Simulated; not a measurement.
**ThPtSi in the BaPtSb-type structure**

Method: PBEsol, scalar-relativistic; no spin polarisation; PAW, 420 eV, Γ-centred 8×8×8 mesh, 0.05 eV Gaussian smearing. The datasets are the program's generated set soft_2.

```
Th Pt Si
1.0
     4.26288    0.00000    0.00000
    -2.13144    3.69176    0.00000
     0.00000    0.00000    3.93197
Th Pt Si
1 1 1
Direct
  0.00000 0.00000 0.00000
  0.66667 0.33333 0.50000
  0.33333 0.66667 0.50000
```

The structure was built from a prototype; whether the compound forms in it isn't claimed.

The cell has space group P-6m2 (read at 0.01 Å). In it the stress is -0.06, -0.06, -0.02, 0.00, 0.00, 0.00 GPa and the largest force component 0.000 eV/Å. Each change below starts from this cell, without further relaxation. Stress is in GPa, positive in compression, in the order xx, yy, zz, yz, xz, xy; energies are counted from the cell above and are free energies with the smearing's entropy, which match forces and stress in a metal.

Problem. What happens when atom 1 (Th) is moved by 0.20 Å along y?

Solution. The energy changes by 98.3 meV per cell, and the force on it along the shift is -1.035 eV/Å (−F/u = 5.18 eV/Å²). Stress: -1.01, 1.84, 2.24, 0.00, 0.00, 0.00.
```tsv
atom	Fx (eV/Å)	Fy	Fz
Th1	0.000	-1.035	0.000
Pt2	0.000	0.357	0.000
Si3	0.000	0.679	0.000
```
In a harmonic crystal the energy would rise by −½F·u = ½ × 5.18 × 0.20² eV = 103.5 meV, close to the run's value; the rest is anharmonic or numerical.

Problem. What stress follows from an engineering strain of 1 % in xy, atoms carried along?

Solution. -0.06, -0.07, 0.03, 0.00, 0.00, -0.70 GPa; the energy changes by 1.3 meV per cell.
```tsv
atom	Fx (eV/Å)	Fy	Fz
Th1	-0.025	0.000	0.000
Pt2	0.079	-0.001	0.000
Si3	-0.054	0.001	0.000
```
The change of the stress over the strain gives a clamped-atom stiffness of about 70 GPa for this component.
In a harmonic crystal the energy would rise by V(½Cε² − σ₀ε), with σ₀ the stress of the unstrained cell, = 1.4 meV, which matches.

These numbers lack spin–orbit coupling.

Timing: 3 timed runs behind this (PBEsol single point; inputs of 3 atoms) took 9.2 to 21 s of wall time each, on 4 threads of Arm Neoverse N1. Launch command: `dft run input.yaml --threads 4 --pin off --max-ram 4096MiB --backend cpu --events-out ev --progress --plain --runs-dir out`. The hosts were shared with other jobs. The program was a development build.
